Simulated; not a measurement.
## ScSiO, first-principles data

ScSiO:
```
ScSiO
1.0
    3.23192     0.00000     0.00000
    0.00000     3.23192     0.00000
    0.00000     0.00000     7.44911
Sc Si O
2 2 2
Cartesian
  0.00000   1.61596   4.96357
  1.61596   0.00000   2.48554
  0.00000   0.00000   0.00000
  1.61596   1.61596   0.00000
  1.61596   0.00000   4.55841
  0.00000   1.61596   2.89070
```

Space group P4/nmm (No. 129); conventional cell a = b = 3.2319 Å, c = 7.4491 Å, α = β = γ = 90.00°.

Method: the unnamed program at the PBEsol level (PAW). Geometry: relaxed at this level of theory. Other levels are named where they apply.

**Cell and energy**

* **Volume per atom**: 12.97 Å³
* **Density**: 3.80 g/cm³
* **Formation energy from the elements (no fitted shifts)**: -1.95 eV/atom

**Electronic structure**

* **Electronic character**: metallic (no gap)
* **Density of states at the Fermi level**: 0.36 states/eV per atom (mean over ±0.08 eV)

**Mechanics**

- Bulk modulus (Birch–Murnaghan fit): 1350 kbar
- Pressure derivative B′: 4.7

**Phonons**

- Highest zone-centre frequency: 550 cm^-1
- Zone-centre stability: unstable, softest mode 25i cm⁻¹

The start of the workflow was typed in or built on a structure type; neither database checked (COD, Materials Project) lists it. Whether it is the stable phase at ambient conditions was not checked. The PBEsol relaxation kept the symmetry of its start; phonons show weakly imaginary modes. No spin polarisation was allowed. As this level gives no gap, phonon frequencies hold no LO–TO term and depend on the k-mesh and smearing (Fermi–Dirac, 0.1 eV here). The references are the lowest solids computed at this level, not always the standard phases (solids in place of the gases).

Potentials: the earlier of the program's two PAW sets. The files were generated under PBE; for other functionals the program regenerates the frozen cores, and for LDA and PBEsol the local potential too.
